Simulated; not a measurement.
The following input was run with an electronic-structure code.

```yaml
crystal:
  lattice:
    - [5.0274206747, 0.0, 0.0]
    - [0.0, 5.0274206747, 0.0]
    - [0.0, 0.0, 5.0274206747]
  atoms:
    - { symbol: Tl, position: [0.5, 0.5, 0.0] }
    - { symbol: Tl, position: [0.5, 0.0, 0.5] }
    - { symbol: Tl, position: [0.0, 0.5, 0.5] }
    - { symbol: Ga, position: [0.0, 0.0, 0.0] }
basis:
  ecutwfc: 420
kpoints:
  mp_grid: { grid: [8, 8, 8] }
hamiltonian:
  xc: pbesol
scf:
  occupations: { method: gaussian, width: 0.1 }
output:
  forces: true
  stress: true
  eigenvalues: true
```

Command:
```bash
dft run input.yaml --threads 1 --pin off --max-ram 1331MiB --backend cpu --events-out ev --progress --plain --runs-dir out
```

These are results of DFT PBEsol, scalar-relativistic, plane waves, PAW, not measurements.

Abridged output (iterations and final results):

```
SCF iter   1: F=—  HF=-37629.480436 eV  |F-HF|=—  |Δ(HF+E_count)|=         —  Δρ=2.08e-3  dr2=6.93e-3  ethr=1.77e-3  ⟨swp⟩=6.1  Hψ=4535  notcnv=0  defer=1
SCF iter   2: F=—  HF=-37629.473984 eV  |F-HF|=—  |Δ(HF+E_count)|=   6.45e-3  Δρ=9.02e-4  dr2=1.56e-3  ethr=1.33e-5  ⟨swp⟩=2.1  Hψ=2021  notcnv=0  defer=2
SCF iter   3: F=—  HF=-37629.473539 eV  |F-HF|=—  |Δ(HF+E_count)|=   4.45e-4  Δρ=3.26e-4  dr2=1.91e-4  ethr=2.99e-6  ⟨swp⟩=2.0  Hψ=1615  notcnv=0  defer=2
SCF iter   4: F=—  HF=-37629.473533 eV  |F-HF|=—  |Δ(HF+E_count)|=   5.71e-6  Δρ=1.36e-4  dr2=2.10e-5  ethr=3.67e-7  ⟨swp⟩=2.1  Hψ=1978  notcnv=0  defer=2
SCF iter   5: F=—  HF=-37629.473533 eV  |F-HF|=—  |Δ(HF+E_count)|=   3.83e-7  Δρ=4.18e-5  dr2=2.82e-6  ethr=4.03e-8  ⟨swp⟩=2.0  Hψ=1954  notcnv=0  defer=2
SCF iter   6: F=—  HF=-37629.473533 eV  |F-HF|=—  |Δ(HF+E_count)|=   5.68e-7  Δρ=1.64e-5  dr2=4.16e-7  ethr=5.43e-9  ⟨swp⟩=2.0  Hψ=1996  notcnv=0  defer=2
SCF iter   7: F=-37629.473533 eV  HF=-37629.473533 eV  |F-HF|=1.30e-8  |Δ(HF+E_count)|=   6.43e-8  Δρ=3.58e-6  dr2=3.79e-8  ethr=1.92e-10  ⟨swp⟩=6.7  Hψ=4275  notcnv=0
SCF 1 converged in 7 iterations: F = -37629.473533 eV  dr2 = 3.79e-8
SCF converged after 7 iterations
Free energy (F): -37629.473533 eV
Harris-Foulkes:  -37629.473533 eV  (|F-HF|=1.30e-8)
Internal energy: -37629.462704 eV  (E = F + TS)
E sigma→0 (E₀):  -37629.468118 eV
Entropy (-TS):   -0.010828 eV (-2.707 meV/atom)
Fermi energy:    7.630145 eV
--- Per-component energies (eV) ---
  E_band       = -136.802491
  E_kinetic    = 1108.910921
  E_local      = -4942.186053  (includes V_loc(G=0)·N_el)
  E_nonlocal   = 1379.719252
  E_hartree    = 2010.130249
  E_xc         = -751.423219
  E_vxc        = -479.720197  (∫ρ·V_xc dr)
  E_paw        = -31996.955424  (= ΣΔE_a)
  E_vpaw       = -1223.780003  (= ΣTr[D̂ρ^β])
  E_aug_tail   = -0.000023  (compensation charges beyond the density's cutoff)
  E_ewald      = -4438.636178
  E_core_change = 0.977773  (= ΣΔE_core)
  E_smearing   = -0.010828  (= −TS)
--- Forces (eV/Å), atoms counted from 1 ---
  atom   1  Tl     0.00000000     0.00000000     0.00000000
  atom   2  Tl     0.00000000     0.00000000     0.00000000
  atom   3  Tl     0.00000000     0.00000000     0.00000000
  atom   4  Ga     0.00000000     0.00000000     0.00000000
--- Stress (GPa, compression-positive) ---
       -4.749030       0.000000       0.000000
        0.000000      -4.749030       0.000000
        0.000000       0.000000      -4.749030
  P = ⅓ Tr σ = -4.7490 GPa (-47.490 kbar)
--- Band table (eV; the first three rows and the last of 35) ---
  k-point 0: bands = ["-7.1949", "-7.1949", "-7.1949", "-7.1947", "-7.1947", "-3.9285", "-3.9151", "-3.9151", "-3.9151", "-3.7430", "-3.7430", "-3.5512", "-3.5512", "-3.5512", "-3.4644", "-3.4644", "-3.3537", "-3.3026", "-3.3026", "-3.3026", "-1.4026", "3.8112", "3.8112", "4.1214", "6.1982", "6.1982", "6.1982", "11.0527", "11.0527", "11.0527", "11.7095", "11.7095"]
  k-point 1: bands = ["-7.1948", "-7.1947", "-7.1947", "-7.1946", "-7.1942", "-3.9117", "-3.9116", "-3.8960", "-3.8960", "-3.7400", "-3.7286", "-3.5549", "-3.5536", "-3.5536", "-3.4772", "-3.4641", "-3.3651", "-3.3285", "-3.3285", "-3.3026", "-1.3054", "3.1992", "3.8337", "4.0598", "6.3225", "6.3225", "7.0244", "10.7233", "10.8053", "10.8053", "11.1654", "11.6176"]
  k-point 2: bands = ["-7.1947", "-7.1942", "-7.1942", "-7.1941", "-7.1930", "-3.9027", "-3.8661", "-3.8408", "-3.8408", "-3.7322", "-3.6892", "-3.5643", "-3.5604", "-3.5604", "-3.5143", "-3.4639", "-3.3988", "-3.3988", "-3.3970", "-3.3025", "-1.0127", "2.1031", "3.8907", "4.0787", "6.6876", "6.6876", "8.5351", "9.9565", "9.9565", "10.1457", "10.3355", "11.8734"]
  k-point 34: bands = ["-7.1962", "-7.1962", "-7.1962", "-7.1903", "-7.1903", "-3.8301", "-3.8202", "-3.8202", "-3.8202", "-3.7364", "-3.7364", "-3.7364", "-3.5270", "-3.5270", "-3.5270", "-3.4996", "-3.4996", "-3.3464", "-3.3464", "-3.3464", "2.2882", "2.2882", "2.2882", "2.9397", "5.1670", "5.2695", "5.2695", "5.2695", "13.9818", "13.9818", "13.9818", "15.2204"]
```

The run converged.

Spin–orbit coupling is left out, which can shift energies with elements as heavy as these.

Time and hardware: the PBEsol single point behind this (4 atoms in its input) took 4.3 s (wall time) on one thread (processor not recorded). The program was a development build.
